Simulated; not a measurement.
## CF4 in 6 trial structures

CF4 was placed in 6 structures, taken from a database of computed structures, borrowed from other compounds or built from prototypes, and relaxed with PBEsol and then r2SCAN+rVV10 in a PAW code, symmetry kept. Energies are static, from a final single point; gaps are the least over its mesh and special points. Computed values for non-magnetic cells; some structures come from databases, others from prototypes and may be hypothetical.

```
                        start  ends in  volume (Å³/atom)  energy, r2SCAN+rVV10 (meV/atom)  gap, r2SCAN+rVV10 (eV)  shaken (PBEsol)
           MgP4 type (No. 14)   P2_1/c             10.86                             1007                    4.52       not tested
          NbCl4 type (No. 12)     Cmmm              9.90                             1064                    6.08       not tested
          ScAg4 type (No. 87)     I4/m              9.37                             2639                    0.26       not tested
database cell C2/c (10 atoms)     C2/c             11.87                                0                   10.51       not tested
         CrGa4 type (No. 229)    Im-3m              8.81                             2827                   metal       not tested
         BaSr4 type (No. 166)     R-3m             10.54                             2970                   metal       not tested
```
Energies count from the lowest cell; the last column tells what a randomly displaced small cell does when relaxed without symmetry, which tests only the distortions that fit it.

Of the symmetric cells the lowest is the one started from database cell C2/c (10 atoms), which ends in C2/c (No. 15), 1007 meV an atom below the next (MgP4 type (No. 14)). Other structures, not tried here, could lie lower.

The cells in order of energy (the first three):
- database cell C2/c (10 atoms): C2/c, 11.87 Å³ an atom. Around C lie 4 F at 1.32 Å; around F lie 1 C at 1.32 Å.
- MgP4 type (No. 14): P2_1/c, 10.86 Å³ an atom. C is surrounded by 4 F at 1.37–1.46 Å; F is surrounded by 1 C at 1.46 Å; F is surrounded by 1 C at 1.37 Å.
- NbCl4 type (No. 12): Cmmm, 9.90 Å³ an atom. Around C lie 6 F at 1.29–1.79 Å; around F lie 2 C at 1.79 Å; around F lie 1 C at 1.29 Å.

The lowest symmetric cell:
```xyz
10
Lattice="4.1059 -2.0575 -0.0460 4.1059 2.0575 -0.0460 -4.1739 0.0000 7.0748" Properties=species:S:1:pos:R:3 pbc="T T T"
C     3.0624   -1.8150    1.7227
C     0.9754    1.8150    5.2601
F    -0.0063   -0.5212    2.0737
F     6.1311   -0.5212    1.3717
F     4.0441    0.5212    4.9091
F    -2.0932    0.5212    5.6110
F     1.2785    1.0495    4.2226
F     0.6724    1.0495    6.2976
F     2.7594   -1.0495    2.7602
F     3.3654   -1.0495    0.6852
```

Wall-clock times with 5 to 10 atoms in the input: r2SCAN+rVV10 single point (6 runs), 9.1 to 66 s each; PBEsol relaxation (6 runs), 30 s to 8.2 min each; r2SCAN+rVV10 relaxation (6 runs), 35 s to 5.2 min each. They ran on 2 to 4 threads of various Arm Neoverse and Intel Xeon processors. Launch command of the longest: `dft run input.yaml --threads 2 --pin off --max-ram 2211MiB --backend cpu --events-out ev --progress --plain --runs-dir out`. Each time covers all that its run computed. The hosts were shared, so the times are rough. The program was a development build.
